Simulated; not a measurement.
AlNi₃ (Cu3Au type, Pm-3m) at seven volumes, DFT-PBE with PAW potentials, scaled uniformly. One row is withheld.

```
V (Å³/atom)  P (GPa)
-----------  -------
10.323             ?
10.664         12.92
11.004          5.91
11.345         -0.02
11.685         -5.04
12.025         -9.28
12.366        -12.86
```

Q: Fit the shown pressures and predict the withheld one.

A: Third-order Birch–Murnaghan: P = (3/2)B₀(x^(7/2) − x^(5/2))[1 + (3/4)(B′ − 4)(x − 1)] with x = (V₀/V)^(2/3). Least squares on the six rows gives V₀ = 11.343 Å³/atom, B₀ = 181.6 GPa, B′ = 4.59. At V = 10.323, x = 1.0648 and P = 21.26 GPa. The run itself gave 21.22 GPa.

Symmetry was held in the PBE relaxation. The final state is ferromagnetic, the only order run, not a proven ground state.

Potentials: the earlier of the program's two PAW sets.
